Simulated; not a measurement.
IrO2 (rutile), scan of one atom of the cell

Relaxed IrO$_{2}$ (rutile):

```
CELL_PARAMETERS angstrom
      4.52931     0.00000     0.00000
      0.00000     4.52931     0.00000
      0.00000     0.00000     3.17991
ATOMIC_POSITIONS crystal
  Ir 0.00000 0.00000 0.00000
  Ir 0.50000 0.50000 0.50000
  O  0.30844 0.30844 0.00000
  O  0.80844 0.19156 0.50000
  O  0.19156 0.80844 0.50000
  O  0.69156 0.69156 0.00000
```

In this cell atom 3 (O, nearest neighbour Ir at 1.976 Å; its periodic images, 3.2 Å or more away, move with it) is moved by s towards the nearest neighbour, unit vector (-0.707, -0.707, 0.000); all other atoms and the cell stay fixed.

All values below come from PBE (plane waves to 420 eV, PAW, scalar-relativistic). k mesh 8×8×12 (Γ-centred), Fermi-Dirac smearing 0.05 eV. E stands for the smeared free energy. Stress and pressure are positive under compression. With partly filled bands, energies and forces of such displacements shift with the k mesh and the smearing. F∥ is the force on the atom along that direction. IrO2 is run without spin polarisation and with no Hubbard U. IrO2 was relaxed with its symmetry unable to fall. Spin-orbit coupling is left out, though Ir is heavy. The PAW data are the program's earlier set. ΔE is measured from the undisplaced structure.

```tsv
s (Å)	ΔE (meV/cell)	F∥ (eV/Å)	P (GPa)
-0.200	550	5.452	4.9
-0.160	353	4.379	3.3
-0.120	200	3.299	2.0
-0.080	89	2.214	1.0
-0.040	23	1.119	0.3
0.000	0	0.004	0.0
0.040	23	-1.150	0.0
0.080	93	-2.365	0.4
0.120	213	-3.672	1.3
0.160	388	-5.110	2.6
0.200	624	-6.730	4.4
```

Read from the data:

```
Quantity                                                                                                                                             Result
--------------------------------------------------------  -------------------------------------------------------------------------------------------------
Energy at s = 0.200 Å                                                                                                                          624 meV/cell
Force along the line at s = -0.200 Å                                                                                                              5.45 eV/Å
Symmetry of the curve                                                                                   not even: the positive side lies higher at ±0.200 Å
Shape of the curve                                                                           a single well with its minimum at or next to zero displacement
Force constant k = d²E/ds² at s = 0 (finite differences)                                                                                         28.3 eV/Å²
Harmonic estimate at the end of the scan                  ½ks² = 566 meV/cell against the computed 624 meV/cell, so the well is stiffer than harmonic there
```

(For displaced atoms, the force is minus the slope of the energy, and its curvature is a force constant, which sets phonon frequencies.)
